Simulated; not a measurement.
An input:

Input:
```yaml
crystal:
  lattice:
    - [2.5683844416, 1.4828574487, 4.6001914903]
    - [-2.5683844416, 1.4828574487, 4.6001914903]
    - [0.0, -2.9657148974, 4.6001914903]
  atoms:
    - { symbol: Li, position: [0.2827182469, 0.2827182469, 0.2827182469] }
    - { symbol: Li, position: [0.7827182469, 0.7827182469, 0.7827182469] }
    - { symbol: Ta, position: [0.9997156489, 0.9997156489, 0.9997156489] }
    - { symbol: Ta, position: [0.4997156489, 0.4997156489, 0.4997156489] }
    - { symbol: O, position: [0.615691822, 0.224954662, 0.8651066201] }
    - { symbol: O, position: [0.224954662, 0.8651066201, 0.615691822] }
    - { symbol: O, position: [0.8651066201, 0.615691822, 0.224954662] }
    - { symbol: O, position: [0.115691822, 0.3651066201, 0.724954662] }
    - { symbol: O, position: [0.724954662, 0.115691822, 0.3651066201] }
    - { symbol: O, position: [0.3651066201, 0.724954662, 0.115691822] }
kpoints:
  mp_grid: { grid: [6, 6, 6] }
hamiltonian:
  xc: r2scan
  pseudopotentials: { kind: paw }
scf:
  occupations: { method: fixed }
output:
  optics: { e_range: [0.0, 15.0], de: 0.05, sigma: 0.1, bands: { spectra_wanted_up_to: 12 eV } }
```

Q: How many symmetry operations and irreducible k-points will the run report?

A: 6 operations, 32 of 216 k-points.

Q: With a cutoff of 500 eV, how many plane waves at Γ?

A: 2657.

It took roughly 4 core-minutes on shared server cores.

Space group R3c. The cell was relaxed with r²SCAN under the symmetry of its start; of distortions, only those at the zone centre were tested. No spin polarisation was allowed. Spin–orbit coupling is left out wherever it is not named.

Potentials: the later of the program's two PAW sets.

The program is a plane-wave DFT code.
